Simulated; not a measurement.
SnAu₅:
```yaml
crystal:
  lattice:
    - [2.57294, 1.48549, 4.81049]
    - [-2.57294, 1.48549, 4.81049]
    - [0.00000, -2.97098, 4.81049]
  atoms:
    - { symbol: Sn, position: [0.00000, 0.00000, 0.00000] }
    - { symbol: Au, position: [0.66988, 0.66988, 0.66988] }
    - { symbol: Au, position: [0.33012, 0.33012, 0.33012] }
    - { symbol: Au, position: [0.50000, 0.17187, 0.82813] }
    - { symbol: Au, position: [0.82813, 0.50000, 0.17187] }
    - { symbol: Au, position: [0.17187, 0.82813, 0.50000] }
```

Relaxed with r²SCAN. Special points in fractions of this cell's reciprocal vectors: Γ (0.000, 0.000, 0.000); T (0.500, 0.500, 0.500); H2 (0.770, 0.230, 0.500); H0 (0.500, -0.230, 0.230); L (0.500, 0.000, 0.000); S0 (0.365, -0.365, 0.000); S2 (0.635, 0.000, 0.365); F (0.500, 0.000, 0.500).

Problem. List the band energies nearest the Fermi level at these points for DFT-r²SCAN with spin–orbit coupling with PAW potentials.

Solution. In eV from the Fermi level; about four levels below and three above (degenerate sets whole), none deeper than 8.9 eV; points with the same levels are listed once.

```tsv
k	below	above
Γ	-2.15 -2.15 -0.55 -0.55	1.21 1.21 1.32 1.32
T	-2.71 -2.71 -0.74 -0.74	0.93 0.93 0.95 0.95
H2	-2.24 -2.24 -2.18 -2.13	0.68 0.71 1.00
L	-0.75 -0.75 -0.50 -0.50	0.68 0.68 1.44 1.44
S0	-1.52 -1.50 -1.09 -1.04	2.23 2.25 2.98
F	-1.13 -1.13 -0.18 -0.18	4.02 4.02 4.95 4.95
```

Space group R32. The first step of the workflow began from a Materials Project structure, measured or hypothetical; the Crystallography Open Database files this formula in space group No. 155, but the cells were not matched. Its standing as an ambient phase is unchecked. The cell was relaxed with r²SCAN under the symmetry of its start; whether a distortion lowers the energy is not shown.

Potentials: the later of the program's two PAW sets.
